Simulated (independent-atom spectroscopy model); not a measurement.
**X-ray reflectivity of Ag / PbS / Si**

Model calculation of the specular X-ray reflectivity by Parratt recursion with Névot-Croce roughness and Henke factors; no beam divergence or background; θ is the grazing angle of incidence, not 2θ. Photon energy 8047.8 eV; layers from the top.

```csv
layer,density (g/cm³),thickness (nm),roughness of its top (nm)
Ag,10.38,3.88,0.2
PbS,6.6,14.9,0.89
Si,2.33,substrate,0.71
```

(θ (°), log₁₀ R): (0.100, -0.02), (0.150, -0.03), (0.200, -0.05), (0.250, -0.07), (0.300, -0.12), (0.350, -0.26), (0.400, -0.67), (0.450, -0.71), (0.500, -0.82), (0.550, -1.14), (0.600, -1.35), (0.650, -1.36), (0.700, -1.47), (0.750, -1.77), (0.800, -2.05), (0.850, -2.09), (0.900, -2.14), (0.950, -2.39), (1.000, -2.75), (1.050, -2.84), (1.100, -2.78), (1.150, -2.90), (1.200, -3.18), (1.250, -3.27), (1.300, -3.15), (1.350, -3.14), (1.400, -3.29), (1.450, -3.43), (1.500, -3.39), (1.550, -3.35), (1.600, -3.42), (1.650, -3.57), (1.700, -3.65), (1.750, -3.64), (1.800, -3.66), (1.850, -3.76), (1.900, -3.88), (1.950, -3.92), (2.000, -3.93), (2.050, -3.98)

The reflectivity stays below one half from 0.4° on. Away from its ends the grid shows 3 minima deeper than 0.02 in log₁₀ R, and log₁₀ R is -4.0 at 2.05°.
